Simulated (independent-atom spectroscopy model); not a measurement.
**X-ray reflectivity of Ni / SiO₂**

Model calculation of the specular X-ray reflectivity by Parratt recursion with Névot-Croce roughness and Henke factors; no beam divergence or background; θ is the grazing angle of incidence, not 2θ. Photon energy 8047.8 eV; layers from the top.

| layer | density (g/cm³) | thickness (nm) | roughness of its top (nm) |
| --- | --- | --- | --- |
| Ni | 8.83 | 17.2 | 0.76 |
| SiO₂ | 2.2 | substrate | 0.42 |

```
θ (°)  log₁₀ R
  0.1     0.00
 0.15    -0.01
  0.2    -0.01
 0.25    -0.02
  0.3    -0.02
 0.35    -0.05
  0.4    -0.15
 0.45    -0.94
  0.5    -1.32
 0.55    -1.11
  0.6    -1.61
 0.65    -3.42
  0.7    -2.02
 0.75    -1.88
  0.8    -2.23
 0.85    -3.44
  0.9    -3.04
 0.95    -2.55
    1    -2.62
 1.05    -3.13
  1.1    -5.47
 1.15    -3.40
  1.2    -3.11
 1.25    -3.25
  1.3    -3.83
 1.35    -4.86
  1.4    -3.85
 1.45    -3.64
  1.5    -3.80
 1.55    -4.35
  1.6    -4.89
 1.65    -4.30
  1.7    -4.14
 1.75    -4.29
  1.8    -4.74
 1.85    -5.06
  1.9    -4.73
 1.95    -4.61
    2    -4.75
 2.05    -5.09
  2.1    -5.30
 2.15    -5.14
  2.2    -5.06
 2.25    -5.17
  2.3    -5.42
 2.35    -5.58
  2.4    -5.52
 2.45    -5.49
  2.5    -5.58
 2.55    -5.76
```

The reflectivity stays below one half from 0.45° on. Away from its ends the grid shows 9 minima deeper than 0.02 in log₁₀ R, and log₁₀ R is -5.8 at 2.55°.
